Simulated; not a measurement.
MgSe (wurtzite, P6_3mc) under volume change, PBEsol in a plane-wave PAW code, symmetry held. Shape and atoms relaxed away from the scaled equilibrium cell at 23.802, 24.586 and 28.510 Å³/atom; at 25.371, 26.940 and 27.725 Å³/atom they stayed as scaled, within the relaxation's loose tolerances.

```
V (Å³/atom)  E − E(relaxed) (meV/atom)  P (GPa)  gap on the k-mesh (eV)
-----------  -------------------------  -------  ----------------------
23.802                            36.7     5.40                    2.88
24.586                               …        …                       …
25.371                             3.7     1.54                    2.65
26.156                             0.0     0.00                    2.52
26.940                             3.3    -1.32                    2.40
27.725                            12.6    -2.46                    2.28
28.510                               …        …                       …
```

**Question.** What belongs in the gaps?

**Answer.** 
- 24.586, E − E(relaxed) (meV/atom): 15.5
- 24.586, P (GPa): 3.32
- 24.586, gap on the k-mesh (eV): 2.76
- 28.510, E − E(relaxed) (meV/atom): 27.1
- 28.510, P (GPa): -3.43
- 28.510, gap on the k-mesh (eV): 2.18

**Question.** What does a third-order Birch–Murnaghan fit give for V₀, B₀ and B′?

**Answer.** V₀ = 26.16 Å³/atom, B₀ = 47.4 GPa, B′ = 4.0.

**Question.** How does the gap respond to pressure, from a straight-line fit of the gap against ln V over all seven volumes and B₀?

**Answer.** dE_g/d ln V ≈ -3.9 eV, so dE_g/dP = −(dE_g/d ln V)/B₀ ≈ 83 meV/GPa (for the gap sampled on this mesh).

The first step of the workflow began from a Materials Project structure, measured or hypothetical; the Crystallography Open Database copy checked does not list it. COD files the formula under space group No. 225, so this cell is another polymorph or a model. Whether it is the stable phase at ambient conditions was not checked. Symmetry was held in the PBEsol relaxation; its stability against distortions is not shown here. Scalar-relativistic: spin–orbit coupling is off unless named, which matters more the heavier the elements.

Potentials: the later of the program's two PAW sets.
